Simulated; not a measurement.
BeO (wurtzite), relaxed with r²SCAN (plane waves, PAW): a = 2.690 Å, b = 2.690 Å, c = 4.369 Å, α = 90.00°, β = 90.00°, γ = 120.00°.

```
Property                              Value
------------------------------------  -----
gap (eV)                               8.55
ΔH_f (eV/atom)                        -2.96
B₀ by P(V) fit (GPa)                    225
K_Hill (GPa)                            225
G_Hill (GPa)                            167
ε∞                                     2.95
ε0                                     6.94
highest Γ mode, no LO–TO term (cm⁻¹)    897
electron conductivity mass (mₑ)        0.58
Θ_D (K)                                1280
```

Task: The same phase is relaxed and computed with PBEsol in the same code. What are the cell and these values now?

Result: a = 2.693 Å, b = 2.693 Å, c = 4.373 Å, α = 90.00°, β = 90.00°, γ = 120.00°.

gap (eV): 7.51
ΔH_f (eV/atom): -2.78
B₀ by P(V) fit (GPa): 218
K_Hill (GPa): 218
G_Hill (GPa): 155
ε∞: 3.13
ε0: 7.09
highest Γ mode, no LO–TO term (cm⁻¹): 871
electron conductivity mass (mₑ): 0.59
Θ_D (K): 1240

All cells were relaxed under the symmetry of their starts (and spin orders); stability against distortions was not tested throughout.

Potentials: the earlier of the program's two PAW sets. The files were generated under PBE; for other functionals the program regenerates the frozen cores, and for LDA and PBEsol the local potential too.

The program is a plane-wave DFT code.

Formation energies count from the lowest solids of the elements computed at the same level, not from gases.
